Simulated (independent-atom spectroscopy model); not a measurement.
## B₅W₂: microprobe k-ratios

Material: B₅W₂, density 12.789 g/cm³ (from a cell in the Crystallography Open Database). Simulated microprobe data: single-scattering Monte Carlo (8000 tracks, Dirac elastic cross sections, Joy-Luo stopping), k-ratios against notional pure-element standards, absorption on the way out, no fluorescence or Coster-Kronig feeding. H to Be give no line. Absorption of lines under 1 keV comes from tables that are poor there, so their k-ratios are uncertain by tens of per cent; lines near an edge of the matrix are ill-defined too.

Beam 10 keV at normal incidence, take-off angle 40°.

```
line  mass share (%)  k-ratio  k / mass fraction  escaping fraction  mean depth (nm)
B Kα            12.8   0.0822               0.64               0.21               85
W Mα            87.2    0.809               0.93               0.86               73
```

Run: 0.34 s of CPU time on 1 thread of Intel(R) Xeon(R) Processor @ 2.60GHz (shared host), peak memory 0.87 GiB. The time includes the standards where they had not yet been cached.
